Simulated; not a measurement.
SrGa₄ in space group I4/mmm (No. 139; Sr on 2a, Ga on 4e, Ga on 4d) under volume change, plane-wave PAW PBE, shape and atoms relaxed at each volume.

```
V (Å³/atom)  E − E(relaxed) (meV/atom)  P (GPa)
-----------  -------------------------  -------
19.866                            31.0     5.57
20.521                            12.9     3.37
21.176                             3.0     1.53
21.831                             0.0     0.00
22.485                             2.7    -1.29
23.140                            10.3    -2.38
23.795                            21.9    -3.31
```

Q: What does a third-order Birch–Murnaghan fit give for V₀, B₀ and B′?

A: V₀ = 21.83 Å³/atom, B₀ = 47.1 GPa, B′ = 4.8.

The workflow started from an entry of the Crystallography Open Database (COD). Its standing as an ambient phase is unchecked. The PBE relaxation kept the symmetry of its start; its stability against distortions is not shown here.

Potentials: the later of the program's two PAW sets.
